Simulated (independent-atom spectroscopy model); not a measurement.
## CsC₈: ion backscattering

Material: CsC₈, density 2.966 g/cm³ (from a DFT-relaxed cell). Calculated for a thin film: kinematic factor at the mean atomic weight, Rutherford cross section in the laboratory frame with L'Ecuyer screening, area = atoms × cross section. Energy loss, isotope splitting and nuclear resonances are left out, resolution is ideal, and atoms about as light as the ion give no peak.

Conditions: 3 MeV ⁷Li ions, scattering angle 170°.

```tsv
energy (keV)	assignment	relative intensity	kinematic factor	cross section (b/sr)
210	C	4.2	0.0702	0.0208
2432	Cs	100.0	0.8108	3.92
```
